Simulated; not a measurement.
Structure search for MgCl₄

Computed with DFT PBE, scalar-relativistic, plane waves, PAW. Settings: cutoff 420 eV, Γ-centred meshes spaced at most about 0.3 Å⁻¹ (2π included), Gaussian smearing. No spin polarisation.

Formation energies are uncorrected and refer to the elements' standard structures at the same level (Cl₂ as a molecule).

Temperature and zero-point effects are left out. The comparison covers the computed candidates alone. Weakly bound directions are ill-defined at this level, which has no dispersion term (R-3m, P-3m1, Immm), and this can change margins and order among such cells. Kohn–Sham gaps at this level usually fall short of measured ones.

Invented guesses were relaxed alike, and ends that match in structure were merged. ΔE counts from the first row. Coordination counts Cl atoms around Mg (those within 1.25 times the shortest such distance or 1.15 times the sum of covalent radii, 1.27 where that leaves under three). The ends were matched against large subsets of the Crystallography Open Database and the Materials Project, so a missing match doesn't prove that a structure is unreported.

| # | reached from | type and space group | atoms | Å³/atom | coordination | ΔE (meV/atom) | gap on mesh (eV) | in databases |
| --- | --- | --- | --- | --- | --- | --- | --- | --- |
| 1 | a cell proposed by chemical analogy | R-3m (No. 166) | 5 | 29.5 | Mg 6 | 0 | 1.94 | no match |
| 2 | a cell proposed by chemical analogy | P-3m1 (No. 164) | 5 | 29.8 | Mg 6 | 0 | 1.93 | no match |
| 3 | LaAl4 type (Immm) | Immm (No. 71) | 5 | 35.9 | Mg 4 | 111 | 2.17 | no match |

The first two are tied within the noise. The first: Space group R-3m (No. 166), trigonal, a = 3.751 Å, c = 36.291 Å. Mg is surrounded by 6 Cl at 2.55 Å; Cl on its first site is surrounded by 3 Mg at 2.55 Å; around Cl on its second site lies 1 Cl at 2.00 Å. Its energy over the elements is −1.130 eV/atom. Whether it is stable depends on the other phases of the system, which aren't compared here. An observed structure of this formula, if there is one, may be missing.

```
Mg Cl
1.0
     1.87543    1.08278   12.09705
    -1.87543    1.08278   12.09705
     0.00000   -2.16556   12.09705
Mg Cl
1 4
Direct
  0.00000 0.00000 0.00000
  0.70372 0.70372 0.70372
  0.29628 0.29628 0.29628
  0.47243 0.47243 0.47243
  0.52757 0.52757 0.52757
```

The second: Space group P-3m1 (No. 164), trigonal, a = 3.749 Å, c = 12.256 Å. Mg has 6 Cl at 2.55 Å; Cl on its first site has 1 Cl at 2.00 Å; around Cl on its second site lie 3 Mg at 2.55 Å. Counting Cl atoms around Mg, the first and the second both have Mg 6. The first and the second both hold Cl–Cl pairs. Cells relaxed within their symmetry can be saddle points.
